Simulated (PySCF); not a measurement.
A molecule has these computed properties:

| Quantity | Value |
|---|---|
| mean static polarisability (r2SCAN/def2-TZVPD, PySCF; gas phase, geometry PBE0-D3(BJ)/def2-TZVP) | 60.7 bohr³ |
| dipole moment (M06-2X/def2-TZVPD, PySCF; gas phase, geometry B3LYP-D3(BJ)/def2-TZVP) | 2.24 D |
| highest occupied level (CAM-B3LYP/def2-TZVPD, PySCF; gas phase, geometry PBE0-D3(BJ)/def2-TZVP) | -8.76 eV |
| mean static polarisability (PBE/def2-TZVPD, PySCF; gas phase, geometry B3LYP-D3(BJ)/def2-TZVP) | 62.8 bohr³ |
| orbital gap (M06-2X/def2-TZVPD, PySCF; gas phase, geometry B3LYP-D3(BJ)/def2-TZVP) | 6.80 eV |
| dipole moment (r2SCAN/def2-TZVPD, PySCF; gas phase, geometry PBE0-D3(BJ)/def2-TZVP) | 1.69 D |
| mean static polarisability (CAM-B3LYP/def2-TZVPD, PySCF; gas phase, geometry PBE0-D3(BJ)/def2-TZVP) | 60.8 bohr³ |
| mean static polarisability (M06-2X/def2-TZVPD, PySCF; gas phase, geometry B3LYP-D3(BJ)/def2-TZVP) | 62.0 bohr³ |
| orbital gap (CAM-B3LYP/def2-TZVPD, PySCF; gas phase, geometry PBE0-D3(BJ)/def2-TZVP) | 7.24 eV |

### Question
To which candidate do these values belong?
(A) GeSe (SMILES [Ge]=[Se])
(B) Cl2Se cation (SMILES Cl[Se]Cl, charge +1, multiplicity 2)
(C) H2Se (SMILES [SeH2])
(D) H4Ge (SMILES [GeH4])

### Answer
A, GeSe (SMILES [Ge]=[Se]). The others differ: H4Ge (SMILES [GeH4]) has dipole moment 0.00 D (M06-2X/def2-TZVPD, PySCF; gas phase, geometry ωB97X-D3(BJ)/def2-TZVPD) and dipole moment 0.00 D (r2SCAN/def2-TZVPD, PySCF; gas phase, geometry ωB97X-D3(BJ)/def2-TZVPD); H2Se (SMILES [SeH2]) has dipole moment 0.75 D (M06-2X/def2-TZVPD, PySCF; gas phase, geometry ωB97X-D3(BJ)/def2-TZVPD) and dipole moment 0.74 D (r2SCAN/def2-TZVPD, PySCF; gas phase, geometry ωB97X-D3(BJ)/def2-TZVPD); the Cl2Se cation (SMILES Cl[Se]Cl, charge +1, multiplicity 2) has mean static polarisability 49.0 bohr³ (M06-2X/def2-TZVPD, PySCF; gas phase, geometry PBE0-D3(BJ)/def2-TZVP) and mean static polarisability 50.6 bohr³ (PBE/def2-TZVPD, PySCF; gas phase, geometry PBE0-D3(BJ)/def2-TZVP).
